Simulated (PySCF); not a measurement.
## HBrTe (SMILES Br[TeH]): properties at several levels of theory

**Molecular properties.** Dipole moment: 1.76 D (CAM-B3LYP/def2-TZVPD, PySCF) [1]. Dipole moment: 1.78 D (ωB97X/def2-TZVPD, PySCF) [1]. Highest occupied level: -7.89 eV (CAM-B3LYP/def2-TZVPD, PySCF) [1]. Highest occupied level: -8.81 eV (ωB97X/def2-TZVPD, PySCF) [1]. Mean static polarisability: 64.7 bohr³ (CAM-B3LYP/def2-TZVPD, PySCF) [1]. Mean static polarisability: 65.0 bohr³ (ωB97X/def2-TZVPD, PySCF) [1]. Orbital gap: 5.97 eV (CAM-B3LYP/def2-TZVPD, PySCF) [1]. Orbital gap: 7.93 eV (ωB97X/def2-TZVPD, PySCF) [1].

[1] gas phase, geometry B3LYP-D3(BJ)/def2-TZVP.

Each value carries the errors of the level beside it; levels differ from row to row.
